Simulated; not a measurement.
The relaxed structure here is a generated cell of Te2Mo: the first start was made by a random draw of sites in a space group, and the end was not matched to a known phase here, so it may be hypothetical. Known forms of Te2Mo include space group No. 194.

The end point of a relaxation of Te2Mo. Space group Fm-3m (No. 225), AFLOW prototype AB2_cF12_225_a_c (C1, as in CaF2). Level of theory: PBEsol (plane waves to 420 eV, PAW, scalar-relativistic).

```xyz
3
Lattice="2.3189 1.3388 3.7905 -2.3189 1.3388 3.7905 0.0000 -2.6776 3.7905" Properties=species:S:1:pos:R:3 pbc="T T T"
Mo     0.0000     0.0000     5.6857
Te     0.0000     0.0000     2.8437
Te     0.0000     0.0000     8.5277
```

```yaml
volume_per_atom: 23.54 Å³
band_gap: no gap (metallic)
Density of states at the Fermi level: about 1.5 states/eV/atom (0.05 eV Fermi–Dirac broadening, 12×12×12 k-mesh)
shortest_distances: Mo–Te 2.84 Å; Te–Te 3.28 Å
k-mesh: 12×12×12
```

No spin polarisation in the result. A magnetic state may lie lower.

The run could not lose the symmetry of its start: the end is stationary, and may be a saddle point rather than a minimum.
